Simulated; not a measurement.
ZnO (zinc blende, space group No. 216), the unnamed program at the PBE level (PAW): ε∞ = 5.52, cell volume 24.62 Å³. Infrared-active transverse modes:

```json
[
 {"ω_TO (cm⁻¹)": "356.8", "oscillator strength S_xx (e²/amu)": "0.3642"}
]
```

Compute the static dielectric constant.

Each mode adds (4.921e7/V) S/ω²: 5.72. So ε0 = 11.2.

What LO frequency does the Lyddane–Sachs–Teller relation give?

ω_LO = ω_TO √(ε0/ε∞) = 509 cm⁻¹.

Space group F-43m (zinc blende). A made-up cell: these elements were put on the sites of a structure type; the Crystallography Open Database files this formula in space group No. 216, but the cells were not matched. It is not the phase usual at ambient conditions (space group No. 186). The cell was relaxed with PBE under the symmetry of its start; phonons on a q-mesh show no instability.

Potentials: the later of the program's two PAW sets.
